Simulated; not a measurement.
# Is this ZnS₄ stable against decomposition?

Level of theory: DFT PBE, scalar-relativistic, plane waves, PAW. All cells share a 420 eV cutoff and Γ-centred k meshes spaced about 0.3 Å⁻¹ or finer (0.25 for metals, 2π included). No spin polarisation.

Energies over the elements count from the elements' standard structures at the same level, with no fitted energy shifts.

All energies are static (0 K, no zero-point motion). The reference form of S is held partly by dispersion forces, which this level lacks.

The competitors are the elements and 3 reference phases of this chemical system (from databases or known types: ZnS, ZnS2, ZnS3), relaxed at the same level; other known phases may be missing.

The candidate was reached from: a cell proposed by chemical analogy.

Space group C2 (No. 5). a = 6.415 Å, b = 4.811 Å, c = 7.511 Å, α = 90.00°, β = 107.67°, γ = 90.00°
```csv
atom,site,symmetry,x,y,z
Zn,2a,2,0.0000,0.9682,0.0000
S,4c,1,0.7212,0.2819,0.8229
S,4c,1,0.1467,0.4850,0.5930
```

**Question.** Into what would it decompose?

**Answer.** Its formation energy is -0.089 eV/atom. The lowest competing mixture at this composition is this:

```json
{"phase": "S", "space group": "-", "source": "element", "share of atoms": "0.6000", "ΔE_f (eV/atom)": "-0.0011"}
{"phase": "ZnS", "space group": "F-43m (No. 216)", "source": "COD", "share of atoms": "0.4000", "ΔE_f (eV/atom)": "-0.822"}
```

The lowest database cell of S (-0.0011) lies slightly below the reference, hence the non-zero entry.

The mixture lies at -0.329 eV/atom, and the candidate lies 0.24 eV/atom above it. The candidate matches no cell in the subsets of the Crystallography Open Database and the Materials Project at hand. A phase this far over the hull is unlikely to be made. It holds S–S units of three or more atoms (shortest 1.97 Å).
